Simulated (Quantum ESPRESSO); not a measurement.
How field gradients follow strain in Cs$_{2}$NaScCl$_{6}$ (Fm-3m)

```
CELL_PARAMETERS angstrom
      0.00000     5.33247     5.33247
      5.33247     0.00000     5.33247
      5.33247     5.33247     0.00000
ATOMIC_POSITIONS crystal
  Cs 0.75000 0.75000 0.75000
  Cs 0.25000 0.25000 0.25000
  Na 0.50000 0.50000 0.50000
  Sc 0.00000 0.00000 0.00000
  Cl 0.76483 0.23517 0.23517
  Cl 0.23517 0.76483 0.76483
  Cl 0.23517 0.76483 0.23517
  Cl 0.76483 0.23517 0.76483
  Cl 0.23517 0.23517 0.76483
  Cl 0.76483 0.76483 0.23517
```
The cell was made here from a computed Materials Project entry: atoms relaxed in the unchanged cell (PBE without dispersion, pw.x of a modified build of Quantum ESPRESSO, symmetry kept). The parent is Cs2NaScCl6 in Fm-3m; whether this form has been observed was not checked. Stability against distortions was not tested. The run has no spin polarisation.

The last row's change in full: strained by +2 % along the cube axis and by -1 % across it, atoms relaxed (PBE, pw.x of Quantum ESPRESSO); the other rows go along the same path.

Method: field gradients by PBE PAW (JTH datasets; density from pw.x of Quantum ESPRESSO, gradients reconstructed from it by a script), 30 Ha, k-mesh 4×4×4 through Γ. Values are those of the named site's first atom. Cores are frozen. Against all-electron runs on small test molecules, this scheme's |Vzz| missed by −11 % on Sc, −3 to −9 % on Cl. Cs, Na had no test against all-electron runs. Spin–orbit coupling is left out, a limit on Cs.

```
axial strain (%)  Vzz Cs (a.u.)  Vzz Na (a.u.)  Vzz Sc (a.u.)  Vzz Cl1 (a.u.)  Vzz Cl2 (a.u.)
----------------  -------------  -------------  -------------  --------------  --------------
-2                        0.000         -0.041         -0.052           0.625           0.607
0                         0.000          0.000          0.000           0.622           0.622
+2                        0.007          0.038          0.043           0.615           0.627
```

As single numbers, gradients under 0.02 a.u. lie near what cutoff and mesh leave (some 0.003 a.u. in our sweeps); these rows share cutoff and mesh counts, so their differences are steadier.
